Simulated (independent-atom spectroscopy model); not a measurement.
Model calculation of the refractive index n = 1 − δ + i β from Henke atomic scattering factors, independent atoms; the tables cover 30 eV to 30 keV.

The intended calculation: Ca₃SbP, density 2.907 g/cm³, photon energy 1740 eV.

Q: This was typed. What does the program do?

```yaml
formula: CaSbP3
density: 2.907   # g/cm3
photon_energy: 1740   # eV
```

A: It runs and returns δ = 1.642e-04, β = 2.482e-05. The atom counts were typed in reverse order, CaSbP₃ for Ca₃SbP. The sound input gives δ = 1.719e-04 and β = 2.705e-05.
